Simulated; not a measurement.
Bi2Te2Pb4S5: 209Bi NMR of the central transition

Cell: an entry of the Crystallography Open Database (COD; perhaps a calculated or model structure), its atoms then relaxed with PBE in this cell.

Space group R-3m:H (No. 166); a = 4.2448, c = 71.4594 Å, γ = 120.00°.

```
site  Wyckoff  site symmetry       x       y       z
  Bi       6c             3m  0.0000  0.0000  0.5464
  Te       6c             3m  0.0000  0.0000  0.8545
 Pb5       6c             3m  0.0000  0.0000  0.9281
 Pb7       6c             3m  0.0000  0.0000  0.3094
  S9       6c             3m  0.0000  0.0000  0.2376
 S11       6c             3m  0.0000  0.0000  0.6188
 S13       3a            -3m  0.0000  0.0000  0.0000
```

One atom of each set is listed; the run and its k-mesh use a cell of 13 atoms with edges of 23.95, 23.95, 23.95 Å.

Computed with an electronic-structure code: DFT, PBE, plane waves and PAW, scalar-relativistic, 420 eV cutoff, Γ-centred 8×8×8 k-points, Fermi–Dirac smearing 0.02 eV.

209Bi has I = 9/2 and Q = -516.0 mb (Pyykkö 2018); at 21.1 T its Larmor frequency is ν₀ = 146.9 MHz (from the bare nuclear moment; shielding lowers the observed one by a per cent or two). Only the quadrupole interaction is simulated: positions count from each site's isotropic chemical shift, and J coupling is left out, as are shift anisotropy and dipolar coupling, which fast spinning averages.

**Question.** Simulate the second-order pattern (fast magic-angle spinning, Gaussian broadening 0.03 kHz) of site Bi (3 S at 3.02 Å, 3 Te at 3.04 Å).

**Answer.** The calculation gives C_Q = 6.90 MHz and η = 0.00, so ν_Q = 0.288 MHz and the centre of gravity lies at -3.06 ppm (-0.450 kHz).

(offset (kHz), height): (-1.165, 0), (-1.119, 4), (-1.073, 6), (-1.027, 6), (-0.981, 6), (-0.935, 6), (-0.889, 7), (-0.843, 7), (-0.797, 7), (-0.751, 9), (-0.705, 80), (-0.659, 74), (-0.613, 53), (-0.567, 47), (-0.521, 44), (-0.475, 43), (-0.429, 43), (-0.383, 45), (-0.337, 47), (-0.292, 53), (-0.246, 64), (-0.200, 100), (-0.154, 86), (-0.108, 0)

An axis of threefold or higher order runs through Bi, so V_zz lies along it and η is zero.

Spin–orbit coupling is left out, which by the program's warning shifts gradients at and beside heavy atoms such as Bi by some per cent, and by up to a factor of two. Newer work puts Q(²⁰⁹Bi) near −420 mb, which would lower these couplings by about a fifth. With a gap of 0.4 eV on this mesh, small gradients can still move by 0.1 × 10²¹ V/m² or more as the k-mesh gets denser.

The run behind this (13 atoms in its input) took 15 min of wall time on one thread of Arm Neoverse N1, with a peak memory of 1.9 GiB. Launch command: `dft run input.yaml --threads 1 --pin off --max-ram 3072MiB --backend cpu --events-out ev --progress --plain --runs-dir out`. The host was shared, and the program was a development build.
